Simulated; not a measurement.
How far is this W₂N₃ from the hull?

Level of theory: DFT PBE, scalar-relativistic, plane waves, PAW. All cells share a 420 eV cutoff and Γ-centred k meshes spaced at most about 0.3 Å⁻¹ (about 0.25 or finer for metals, 2π included). No spin polarisation.

Formation energies are uncorrected and refer to the elements' standard structures at the same level (N₂ as a molecule).

Temperature and zero-point effects are left out. These runs have no spin–orbit coupling, which can matter for W. A magnetic state wasn't ruled out in cells without spin, among them P4mm.

The competitors are the elements and 4 reference phases of this chemical system (from databases or known types: W2N3, W3N4, WN, WN2), relaxed at the same level; other known phases may be missing.

The candidate was reached from: Cu3Te2 type (P4mm).

```
W N
1.0
     3.43614    0.00000    0.00000
     0.00000    3.43614    0.00000
     0.00000    0.00000    4.87119
W N
2 3
Direct
  0.00000 0.00000 0.75564
  0.50000 0.50000 0.20590
  0.50000 0.00000 0.96819
  0.00000 0.50000 0.96819
  0.00000 0.00000 0.37209
```

Q: Is it stable, and against what?

A: Not the lowest form: another structure of the same formula lies lower. Its formation energy is 0.316 eV/atom. The lowest competing phase at this composition is this:

```json
{"phase": "W2N3", "space group": "Cm (No. 8)", "source": "Materials Project", "share of atoms": "1.0000", "ΔE_f (eV/atom)": "-0.440"}
```

The candidate lies 0.76 eV/atom above this phase. The candidate matches no cell in the subsets of the Crystallography Open Database and the Materials Project at hand. A phase this far over the hull is unlikely to be made.
